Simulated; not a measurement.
TePb$_{2}$S:
```yaml
crystal:
  lattice:
    - [2.18131, 1.25938, 7.11350]
    - [-2.18131, 1.25938, 7.11350]
    - [0.00000, -2.51876, 7.11350]
  atoms:
    - { symbol: Te, position: [0.50000, 0.50000, 0.50000] }
    - { symbol: Pb, position: [0.74121, 0.74121, 0.74121] }
    - { symbol: Pb, position: [0.25879, 0.25879, 0.25879] }
    - { symbol: S, position: [0.00000, 0.00000, 0.00000] }
```

Relaxed with PBEsol. Special points in fractions of this cell's reciprocal vectors: Γ (0.000, 0.000, 0.000); T (0.500, 0.500, 0.500); H2 (0.812, 0.188, 0.500); H0 (0.500, -0.188, 0.188); L (0.500, 0.000, 0.000); S0 (0.344, -0.344, 0.000); S2 (0.656, 0.000, 0.344); F (0.500, 0.000, 0.500).

### Question
List the band energies nearest the valence-band maximum at these points for plane-wave PAW PBEsol with spin–orbit coupling.

### Answer
In eV from the valence-band maximum; about four levels below and three above (degenerate sets whole), none deeper than 8.9 eV; points with the same levels are listed once.

```tsv
k	below	above
Γ	-0.49 -0.49 0.00 0.00	0.15 0.15 1.40 1.40
T	-0.73 -0.73 -0.59 -0.59	1.39 1.39 1.75 1.75
H2	-1.43 -1.43 -1.35 -1.35	1.98 1.98 2.26 2.26
L	-2.01 -2.01 -1.73 -1.73	2.56 2.56 2.74 2.74
S0	-1.82 -1.82 -0.70 -0.70	1.43 1.43 2.45 2.45
F	-1.05 -1.05 -0.04 -0.04	0.07 0.07 1.40 1.40
```

Space group R-3m. The workflow started from a Materials Project entry (that database holds measured and hypothetical structures alike); the Crystallography Open Database copy checked does not list it. Whether it is the stable phase at ambient conditions was not checked. The PBEsol relaxation kept the symmetry of its start; of distortions, only those at the zone centre were tested.

Potentials: the later of the program's two PAW sets.
